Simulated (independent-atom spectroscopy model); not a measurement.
Data sheet for Sc₅Re₂₄ from an independent-atom model

Density 16.997 g/cm³ (from a DFT-relaxed cell); formula mass 4690 g/mol; mass fractions Sc 4.8 %, Re 95.2 %.

**Electron-excited X-ray lines.** Line intensities are computed for a thin foil, without absorption or detector efficiency. Only a fixed set of main lines is modelled (Kα, Kβ; from Sc Lℓ, Lη, Lα, Lβ1-4,6,15, Lγ1-3; from Gd Mα and Mβ, which are rough), and Siegbahn partners within 80 eV are merged at their weighted mean. Lines under 0.5 % are left out.

Conditions: 120 keV beam, spectrum up to 20 keV.

| energy (keV) | assignment | relative intensity |
| --- | --- | --- |
| 0.348 | Sc Lℓ | 1.3 |
| 0.353 | Sc Lη | 0.63 |
| 0.396 | Sc Lα1,2 | 1.4 |
| 0.400 | Sc Lβ1 | 0.71 |
| 1.837 | Re Mα1,2 | 100.0 |
| 1.901 | Re Mβ | 31.0 |
| 4.089 | Sc Kα1,2 | 12.6 |
| 4.460 | Sc Kβ1,3 | 1.6 |
| 7.604 | Re Lℓ | 1.7 |
| 8.646 | Re Lα1,2 | 36.3 |
| 9.845 | Re Lβ4 | 2.2 |
| 10.010 | Re Lβ1 | 15.2 |
| 10.159 | Re Lβ3 | 2.7 |
| 10.274 | Re Lβ2,15 | 6.5 |
| 11.685 | Re Lγ1 | 2.9 |
| 12.050 | Re Lγ2,3 | 1.3 |

**Electron mean free paths.** Calculated: TPP-2M for λ, Dirac partial waves of free atoms for elastic scattering, and the effective attenuation length L = λ(1 − 0.738 ω), ω being the single-scattering albedo. The TPP-2M gap parameter is set to 0, which shortens the paths if the solid is an insulator. Both formulas are extrapolated above 2 keV.

TPP-2M valence count per formula unit: 183; free-electron plasmon energy 23.4 eV.

| energy (eV) | inelastic λ (nm) | elastic (nm) | transport (nm) | albedo | attenuation length (nm) |
| --- | --- | --- | --- | --- | --- |
| 200 | 0.559 | 0.224 | 1.45 | 0.278 | 0.444 |
| 700 | 1.17 | 0.482 | 2.00 | 0.369 | 0.850 |
| 1070 | 1.58 | 0.596 | 2.78 | 0.363 | 1.16 |
| 1400 | 1.93 | 0.683 | 3.59 | 0.350 | 1.43 |
| 2000 | 2.53 | 0.822 | 5.24 | 0.326 | 1.92 |
| 4850 | 5.12 | 1.33 | 15.9 | 0.244 | 4.20 |
| 5000 | 5.25 | 1.36 | 16.5 | 0.241 | 4.32 |
| 8000 | 7.73 | 1.78 | 31.9 | 0.195 | 6.62 |

**X-ray fluorescence.** Calculated with the Sherman equation for a thick sample under monochromatic light: primary fluorescence only, ideal detector. Only a fixed set of main lines is modelled (Kα, Kβ; from Sc Lℓ, Lη, Lα, Lβ1-4,6,15, Lγ1-3; from Gd Mα and Mβ, which are rough), and Siegbahn partners within 80 eV are merged at their weighted mean. Lines under 1 keV or 0.3 % are left out.

Conditions: 30 keV photons, incidence 90°, take-off 30° from the surface.

| energy (keV) | assignment | relative intensity | depth (μm) |
| --- | --- | --- | --- |
| 1.837 | Re Mα1,2 | 3.5 | 0.24 |
| 1.901 | Re Mβ | 0.74 | 0.15 |
| 4.089 | Sc Kα1,2 | 0.40 | 0.32 |
| 7.604 | Re Lℓ | 3.5 | 1.4 |
| 8.646 | Re Lα1,2 | 100.0 | 1.9 |
| 9.027 | Re Lη | 1.9 | 2.1 |
| 9.845 | Re Lβ4 | 15.6 | 2.5 |
| 9.910 | Re Lβ6 | 1.6 | 2.6 |
| 10.010 | Re Lβ1 | 92.6 | 2.6 |
| 10.159 | Re Lβ3 | 20.7 | 2.7 |
| 10.274 | Re Lβ2,15 | 26.7 | 2.8 |
| 11.685 | Re Lγ1 | 11.1 | 1.7 |
| 12.050 | Re Lγ2,3 | 4.7 | 1.3 |

The depth is the 1/e sampling depth of each line in this geometry.

**Photoelectron survey.** Peak areas are calculated for a homogeneous solid (computed cross sections, dipole angular factors, TPP-2M paths, tabulated binding energies of the elements, no chemical shifts). The TPP-2M gap parameter is set to 0, which shortens the paths if the solid is an insulator. At this photon energy non-dipole terms are ignored and TPP-2M is extrapolated. Listed are full shells bound by more than 14 eV, with kinetic energy above 150 eV and area above 1 % of the strongest (a doublet is listed only if both partners pass the cuts on binding and kinetic energy, and then whole if its stronger partner passes 1 %); Auger lines and the 2s levels of N, O and F are left out, and shallow levels are bands in real solids.

Conditions: photon energy 9251.7 eV, 90° between source and analyser.

| binding energy (eV) | assignment | relative intensity |
| --- | --- | --- |
| 34.6 | Re 5p3/2 | 4.3 |
| 45.6 | Re 5p1/2 | 2.7 |
| 83.0 | Re 5s | 3.1 |
| 260.5 | Re 4d5/2 | 14.0 |
| 273.9 | Re 4d3/2 | 11.0 |
| 446.8 | Re 4p3/2 | 27.6 |
| 498.0 | Sc 2s | 1.7 |
| 518.7 | Re 4p1/2 | 16.1 |
| 625.4 | Re 4s | 15.7 |
| 1883.0 | Re 3d5/2 | 60.4 |
| 1949.0 | Re 3d3/2 | 46.6 |
| 2367.0 | Re 3p3/2 | 100.0 |
| 2682.0 | Re 3p1/2 | 54.9 |
| 2932.0 | Re 3s | 46.2 |
| 4492.0 | Sc 1s | 14.7 |
